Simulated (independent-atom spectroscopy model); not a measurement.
## X-ray reflectivity of WS₂ / InP

Model calculation of the specular X-ray reflectivity by Parratt recursion with Névot-Croce roughness and Henke factors; no beam divergence or background; θ is the grazing angle of incidence, not 2θ. Photon energy 8047.8 eV; layers from the top.

| layer | density (g/cm³) | thickness (nm) | roughness of its top (nm) |
| --- | --- | --- | --- |
| WS₂ | 6.76 | 1.99 | 0.53 |
| InP | 4.81 | substrate | 0.24 |

(θ (°), log₁₀ R): (0.100, -0.02), (0.150, -0.04), (0.200, -0.06), (0.250, -0.10), (0.300, -0.33), (0.350, -0.93), (0.400, -1.28), (0.450, -1.54), (0.500, -1.75), (0.550, -1.93), (0.600, -2.09), (0.650, -2.23), (0.700, -2.37), (0.750, -2.49), (0.800, -2.60), (0.850, -2.72), (0.900, -2.83), (0.950, -2.93), (1.000, -3.04), (1.050, -3.14), (1.100, -3.24), (1.150, -3.34), (1.200, -3.45), (1.250, -3.55), (1.300, -3.66), (1.350, -3.77), (1.400, -3.88), (1.450, -3.99), (1.500, -4.11), (1.550, -4.23), (1.600, -4.35), (1.650, -4.48), (1.700, -4.61), (1.750, -4.75), (1.800, -4.90), (1.850, -5.06), (1.900, -5.23), (1.950, -5.41), (2.000, -5.61), (2.050, -5.83), (2.100, -6.08), (2.150, -6.34), (2.200, -6.61), (2.250, -6.80), (2.300, -6.84), (2.350, -6.75), (2.400, -6.63), (2.450, -6.52), (2.500, -6.44), (2.550, -6.38)

The reflectivity stays below one half from 0.3° on. Away from its ends the grid shows 1 minimum deeper than 0.02 in log₁₀ R, and log₁₀ R is -6.4 at 2.55°.
